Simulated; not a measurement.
Relaxation of LaIrSi3, step by step

Method: PBE, scalar-relativistic; no spin polarisation; PAW, 420 eV, 6×6×6 k-mesh, Gaussian smearing of 0.05 eV; PAW files: the program's generated set soft_2.

The chain of runs began from a cell as deposited in COD, expanded in volume.

```yaml
crystal:
  lattice:
    - [-2.1461063645, 2.1461063645, 4.9313290236]
    - [2.1461063645, -2.1461063645, 4.9313290236]
    - [2.1461063645, 2.1461063645, -4.9313290236]
  atoms:
    - { symbol: La, position: [0.0, 0.0, 0.0] }
    - { symbol: Si, position: [0.7615, 0.2615, 0.5] }
    - { symbol: Si, position: [0.2615, 0.7615, 0.5] }
    - { symbol: Si, position: [0.4112, 0.4112, 0.0] }
    - { symbol: Ir, position: [0.6553, 0.6553, 0.0] }
basis:
  ecutwfc: 420
  ecutrho_ratio: 4
kpoints:
  mp_grid: { grid: [6, 6, 6] }
hamiltonian:
  xc: pbe
scf:
  occupations: { method: gaussian, width: 0.05 }
output:
  forces: true
  stress: true
  eigenvalues: true
relax:
  f_tol: 0.03
  max_steps: 60
  cell: { stress_tol: 0.3 }
```

Launched as:
```sh
dft run input.yaml --threads 4 --pin off --max-ram 8192MiB --backend cpu --events-out ev --progress --plain --runs-dir out
```

Positions (Å) and forces (eV/Å) at the first step:

```xyz
5
Lattice="-2.146 2.146 4.931 2.146 -2.146 4.931 2.146 2.146 -4.931" Properties=species:S:1:pos:R:3:forces:R:3 pbc="T T T"
La    0.000    0.000    0.000    0.000    0.000   -0.111
Si    0.000    2.146    2.579    0.000    0.000    0.139
Si    2.146    0.000    2.579    0.000    0.000    0.139
Si    0.000    0.000    4.056    0.000    0.000    0.169
Ir    0.000    0.000    6.463    0.000    0.000   -0.337
```

**Question.** Where does the relaxation end?

**Answer.** After 3 further evaluations the energy is 1.3 meV/atom lower and the largest force component 0.016 eV/Å; space group I4mm.
```xyz
5
Lattice="-2.147 2.147 4.959 2.147 -2.147 4.959 2.147 2.147 -4.959" Properties=species:S:1:pos:R:3 pbc="T T T"
La    0.000    0.000   -0.016
Si    0.000    2.147    2.600
Si    2.147    0.000    2.600
Si    0.000    0.000    4.094
Ir    0.000    0.000    6.486
```

The course:

```csv
step,E − E(end) (meV/atom),largest force component (eV/Å),P (GPa),a (Å),b (Å),c (Å),accepted
1,1.29,0.337,0.87,5.790,5.790,5.790,yes
2,0.28,0.114,-0.14,5.816,5.816,5.816,yes
3,0.02,0.016,-0.05,5.814,5.814,5.814,yes
4,0.00,0.016,-0.05,5.814,5.814,5.814,yes
```

Late in the path the plane-wave basis is renewed for the changed cell, which shifts energy and pressure at the same geometry (Pulay error), so rows before the renewal hold an offset.

Step 3 in full:

```xyz
5
Lattice="-2.147 2.147 4.959 2.147 -2.147 4.959 2.147 2.147 -4.959" Properties=species:S:1:pos:R:3:forces:R:3 pbc="T T T"
La    0.000    0.000   -0.016    0.000    0.000   -0.006
Si    0.000    2.147    2.600    0.000    0.000    0.001
Si    2.147    0.000    2.600    0.000    0.000    0.001
Si    0.000    0.000    4.094    0.000    0.000    0.016
Ir    0.000    0.000    6.486    0.000    0.000   -0.011
```

Cost: 17 s on 4 threads of Arm Neoverse N1, on a shared host, peak memory 0.44 GiB.

Spin–orbit coupling, which matters for such heavy elements, is left out. The k-mesh is coarse, so small energy differences aren't converged.
